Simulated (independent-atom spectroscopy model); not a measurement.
**Angle-resolved photoemission from 0.84 nm In₂O₃ on Si**

Calculated: angle-resolved photoelectron peak ratio of a uniform film on a substrate, with effective attenuation lengths from TPP-2M inelastic mean free paths (nominal band gaps) corrected for elastic scattering by the single-scattering albedo, Dirac-Hartree-Slater cross sections, magic-angle geometry in the dipole approximation. Angles are from the surface normal. Film In₂O₃ (6.98 g/cm³) on Si (2.33 g/cm³), photon energy 1486.7 eV, peaks In 3d5/2 (film) and Si 2s (substrate).

Attenuation lengths: 1.54 nm for the film peak in the film, 1.90 nm for the substrate peak in the film and 2.75 nm in the substrate.

The ratio is R = R∞·[1 − exp(−d/(L_f cos θ))]/exp(−d/(L_s cos θ)), with L_f and L_s the first two lengths and R∞ = 4.646 the ratio of the bulk signals, which holds the third.

```
emission angle (°)  film/substrate ratio
                 0                  3.04
                10                  3.10
                20                  3.28
                30                  3.62
                40                  4.22
                45                  4.68
                50                  5.30
                55                  6.17
```
